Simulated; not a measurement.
## CaLu2Pd3C3: a first pass over candidate cells

The calculation used an electronic-structure code, DFT PBE, scalar-relativistic, plane waves, PAW. Each cell gets a short relaxation within its symmetry: 420 eV, a coarse mesh through Γ, smearing of 0.2 eV, at most 16 steps to 0.08 eV/Å and 0.8 GPa. No spin polarisation. Energies are free energies per atom, good to about 0.1 eV/atom between metallic cells, end volumes are rough, and groups of ends are read at 0.1 Å.

The candidates are structure types from databases with the species swapped and random cells on Wyckoff sites, with guessed sizes.

| # | made from | sites | V start (Å³/atom) |
| --- | --- | --- | --- |
| 1 | random sites (P6mm) | Ca 1a; Lu 2b; Pd 3c; C 3c | 19.2 |
| 2 | Y3Al3NiGe2 cell (P-62m) | Ca 1a; Lu 2d; Pd 3f; C 3g | 17.9 |
| 3 | random sites (P6/mmm) | Ca 1a; Lu 2e; Pd 3f; C 3g | 19.0 |
| 4 | random sites (P4mm) | Ca 1b; Lu 2c; Pd 1b, 1a, 1a; C 1a, 2c | 21.0 |
| 5 | random sites (P-3m1) | Ca 1b; Lu 2d; Pd 3e; C 3f | 18.0 |
| 6 | random sites (Cmmm) | Ca 2b; Lu 4h; Pd 4f, 2a; C 4j, 2c | 19.7 |
| 7 | Tm3Mn3Ga2Si cell (P-62m) | Ca 1b; Lu 2c; Pd 3g; C 3f | 18.0 |
| 8 | Y3Al3NiGe2 cell (P-62m) | Ca 1a; Lu 2d; Pd 3g; C 3f | 17.9 |
| 9 | random sites (P-62m) | Ca 1b; Lu 2d; Pd 2e, 1a; C 3f | 17.0 |
| 10 | random sites (Pmmm) | Ca 1e; Lu 2t; Pd 2n, 1g; C 2p, 1b | 20.0 |
| 11 | random sites (P6/mmm) | Ca 1b; Lu 2d; Pd 2c, 1a; C 3f | 16.6 |
| 12 | random sites (P-62m) | Ca 1a; Lu 2e; Pd 2c, 1b; C 3g | 17.5 |
| 13 | random sites (P-62m) | Ca 1a; Lu 2d; Pd 3f; C 2e, 1b | 19.0 |
| 14 | random sites (Cmmm) | Ca 2a; Lu 4i; Pd 4l, 2d; C 4j, 2c | 17.7 |
| 15 | Tb3Mn3Ga2Si cell (P-62m) | Ca 1b; Lu 2c; Pd 3f; C 3g | 18.3 |
| 16 | random sites (P6/mmm) | Ca 1a; Lu 2d; Pd 3g; C 3f | 20.3 |
| 17 | random sites (P6mm) | Ca 1a; Lu 2b; Pd 1a, 2b; C 3c | 19.2 |
| 18 | random sites (R-3m) | Ca 3b; Lu 6c; Pd 9e; C 9d | 16.3 |
| 19 | random sites (Cmmm) | Ca 2b; Lu 4f; Pd 4k, 2d; C 4l, 2c | 19.0 |
| 20 | random sites (P-6m2) | Ca 1a; Lu 1e, 1d; Pd 3k; C 1b, 2h | 18.5 |
| 21 | random sites (P4mm) | Ca 1a; Lu 2c; Pd 2c, 1b; C 2c, 1a | 20.0 |

Task: Which candidates end lowest after the short relaxation, and how do the others rank?

Result: The lowest end has space group P-62m (No. 189) and 15.4 Å³/atom; only candidate 2 reaches it. The lowest start before relaxing, candidate 7, ends 0.18 eV/atom higher, so unrelaxed energies would have misled.

```tsv
#	E start (eV/atom)	E end (eV/atom)	end group	V end (Å³/atom)	finished	same end as
2	1.04	0.00	P-62m	15.4	yes	-
7	0.96	0.18	P-62m	20.4	yes	-
20	8.19	0.33	P-6m2	17.8	stopped early	-
19	1.95	0.35	Cmmm	21.8	yes	-
17	1.13	0.39	P6mm	17.0	yes	-
4	1.64	0.43	P4mm	17.3	stopped early	-
5	1.72	0.50	P6/mmm	23.5	yes	-
6	6.06	0.51	Cmmm	19.7	stopped early	-
21	3.62	0.59	P4mm	17.2	stopped early	-
15	1.26	0.66	P-62m	20.5	yes	-
8	1.32	0.69	P-62m	19.2	yes	15
1	3.16	0.79	P6mm	17.0	stopped early	-
13	0.96	0.88	P6/mmm	20.7	yes	-
18	1.31	1.04	R-3m	18.3	yes	-
16	3.57	1.10	P6/mmm	29.2	yes	-
11	2.05	1.36	P6/mmm	22.8	yes	-
14	3.63	1.60	Cmmm	24.3	stopped early	-
10	5.00	1.72	Pmmm	29.3	stopped early	-
12	6.55	1.81	P6/mmm	22.5	yes	-
3	3.56	1.81	P6/mmm	22.5	yes	-
9	5.75	2.48	P-62m	30.2	yes	-
```

Energies count from the lowest end; groups are read at 0.1 Å. Cells stopped early, at the step cap or the time limit, are upper bounds. Ends are matched loosely, so a merged end can be a slightly distorted copy, and ends listed apart can be strained forms of one structure.

The runs shown took about 140 CPU minutes on Intel(R) Xeon(R) Processor @ 2.50GHz (Skylake/Cascade Lake), a shared host. Some structure types and database cells were kept out of the candidates from the start, so a known form may be missing.
